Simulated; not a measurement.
GaAgSe2:
Space group I-42d (No. 122); a = 6.0289 Å, b = 6.0289 Å, c = 11.0634 Å, α = 90.00°, β = 90.00°, γ = 90.00°

| atom | site | symmetry | x | y | z |
|---|---|---|---|---|---|
| Ag | 4a | -4.. | 0.0000 | 0.0000 | 0.0000 |
| Ga | 4b | -4.. | 0.0000 | 0.0000 | 0.5000 |
| Se | 8d | .2. | 0.2500 | 0.2164 | 0.3750 |
(The calculation used a cell of 8 atoms; values per cell refer to that cell.)

Relaxed at zero pressure with HSE06 (plane waves, PAW).

Question: The volume is lowered by 9 % and shape and atoms relax at that volume. What pressure results, and how do the axes share the change?

Answer: 6.4 GPa; a -2.4 %, b -2.4 %, c -4.5 %; the energy rises by 42 meV/atom.

Question: The gap sampled on the k-mesh is 1.39 eV before. And after?

Answer: 1.66 eV.

Question: Give the new structure.

Answer: 
Space group I-42d (No. 122); a = b = 5.886 Å, c = 10.562 Å, α = β = γ = 90.00°

```csv
atom,site,symmetry,x,y,z
Ag,4a,-4..,0.0000,0.0000,0.0000
Ga,4b,-4..,0.0000,0.0000,0.5000
Se,8d,.2.,0.2500,0.2203,0.3750
```

The phase is kept; no other phase was compared at this pressure.

The HSE06 relaxation kept the symmetry of its start. The run is not spin-polarised. Spin–orbit coupling is left out wherever it is not named.

Potentials: the later of the program's two PAW sets.
